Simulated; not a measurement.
FeTe2:
```cif
data_Fe2Te4
_chemical_formula_sum 'Fe2 Te4'
_space_group_name_H-M_alt 'P 1'
_space_group_IT_number 1
_cell_length_a 5.17059
_cell_length_b 6.16083
_cell_length_c 3.83647
_cell_angle_alpha 90.000
_cell_angle_beta 90.000
_cell_angle_gamma 90.000
loop_
_space_group_symop_operation_xyz
  'x, y, z'
loop_
_atom_site_label
_atom_site_type_symbol
_atom_site_fract_x
_atom_site_fract_y
_atom_site_fract_z
_atom_site_occupancy
Fe1 Fe 0.00000 0.00000 0.00000 1
Fe2 Fe 0.50000 0.50000 0.50000 1
Te1 Te 0.22820 0.36058 0.00000 1
Te2 Te 0.77180 0.63942 0.00000 1
Te3 Te 0.72820 0.13942 0.50000 1
Te4 Te 0.27180 0.86058 0.50000 1
```

Relaxed with PBEsol.

Question: Which orbitals make up the states near the band edges in PBEsol in a plane-wave PAW code?

Answer: Top 1 eV of the valence band: Fe 3d 80 %, Te 5p 15 %. Bottom 1 eV of the conduction band: Fe 3d 55 %, Te 5p 34 %, Te 5s 7 %. Projections are on Löwdin-orthogonalised atomic valence shells; empty p or d shells of many metals are not among them.

Question: Tabulate the density of states.

Answer: States/eV per cell of 6 atoms, in 0.25 eV bins, energy from the valence-band maximum.

| E (eV) | total | Te 5p | Fe 3d | Fe 4s |
|---|---|---|---|---|
| -7.86 | 0.00 | 0.00 | 0.00 | 0.00 |
| -7.61 | 0.00 | 0.00 | 0.00 | 0.00 |
| -7.36 | 0.00 | 0.00 | 0.00 | 0.00 |
| -7.11 | 0.02 | 0.01 | 0.00 | 0.00 |
| -6.86 | 0.91 | 0.77 | 0.04 | 0.08 |
| -6.61 | 2.48 | 2.06 | 0.13 | 0.19 |
| -6.36 | 4.62 | 3.79 | 0.28 | 0.34 |
| -6.11 | 3.89 | 3.15 | 0.30 | 0.23 |
| -5.86 | 4.12 | 3.25 | 0.42 | 0.19 |
| -5.61 | 1.92 | 1.45 | 0.24 | 0.08 |
| -5.36 | 2.48 | 1.92 | 0.28 | 0.10 |
| -5.11 | 2.75 | 2.10 | 0.35 | 0.11 |
| -4.86 | 2.99 | 2.26 | 0.42 | 0.10 |
| -4.61 | 2.95 | 2.19 | 0.47 | 0.09 |
| -4.36 | 3.05 | 2.25 | 0.54 | 0.09 |
| -4.11 | 3.54 | 2.59 | 0.68 | 0.09 |
| -3.86 | 4.60 | 3.23 | 1.08 | 0.09 |
| -3.61 | 5.62 | 3.65 | 1.67 | 0.10 |
| -3.36 | 7.09 | 4.07 | 2.68 | 0.12 |
| -3.11 | 5.20 | 2.97 | 1.98 | 0.07 |
| -2.86 | 6.26 | 3.63 | 2.32 | 0.07 |
| -2.61 | 5.33 | 3.36 | 1.70 | 0.05 |
| -2.36 | 4.36 | 2.72 | 1.41 | 0.04 |
| -2.11 | 3.77 | 2.09 | 1.48 | 0.03 |
| -1.86 | 4.64 | 1.60 | 2.79 | 0.05 |
| -1.61 | 6.99 | 1.57 | 5.06 | 0.06 |
| -1.36 | 8.30 | 1.04 | 6.81 | 0.08 |
| -1.11 | 11.57 | 1.25 | 9.75 | 0.07 |
| -0.86 | 11.37 | 1.15 | 9.68 | 0.09 |
| -0.61 | 5.24 | 0.89 | 4.08 | 0.03 |
| -0.36 | 1.66 | 0.61 | 0.95 | 0.01 |
| -0.11 | 0.26 | 0.16 | 0.08 | 0.00 |
| 0.14 | 0.98 | 0.12 | 0.73 | 0.01 |
| 0.39 | 4.26 | 0.98 | 2.79 | 0.03 |
| 0.64 | 6.78 | 2.40 | 3.68 | 0.04 |
| 0.89 | 4.58 | 2.22 | 1.95 | 0.03 |
| 1.14 | 4.74 | 2.50 | 1.81 | 0.04 |
| 1.39 | 5.09 | 2.78 | 1.87 | 0.05 |
| 1.64 | 4.13 | 2.41 | 1.39 | 0.04 |
| 1.89 | 3.03 | 1.77 | 0.98 | 0.03 |
| 2.14 | 4.52 | 2.79 | 1.34 | 0.05 |
| 2.39 | 4.60 | 2.96 | 1.28 | 0.03 |
| 2.64 | 4.11 | 2.80 | 1.06 | 0.02 |
| 2.89 | 1.10 | 0.74 | 0.28 | 0.01 |
| 3.14 | 0.08 | 0.05 | 0.02 | 0.00 |
| 3.39 | 0.03 | 0.00 | 0.00 | 0.01 |
| 3.64 | 0.33 | 0.04 | 0.02 | 0.09 |
| 3.89 | 0.82 | 0.11 | 0.05 | 0.19 |
| 4.14 | 1.27 | 0.17 | 0.05 | 0.26 |
| 4.39 | 2.28 | 0.33 | 0.09 | 0.55 |
| 4.64 | 2.56 | 0.31 | 0.09 | 0.54 |
| 4.89 | 3.13 | 0.32 | 0.10 | 0.56 |

Space group Pnnm. The workflow started from a Materials Project entry (that database holds measured and hypothetical structures alike); the Crystallography Open Database files this formula in space group No. 58, but the cells were not matched. Its standing as an ambient phase is unchecked. Symmetry was held in the PBEsol relaxation; its stability against distortions is not shown here. The run is not spin-polarised. Spin–orbit coupling is left out wherever it is not named.

Potentials: the later of the program's two PAW sets.
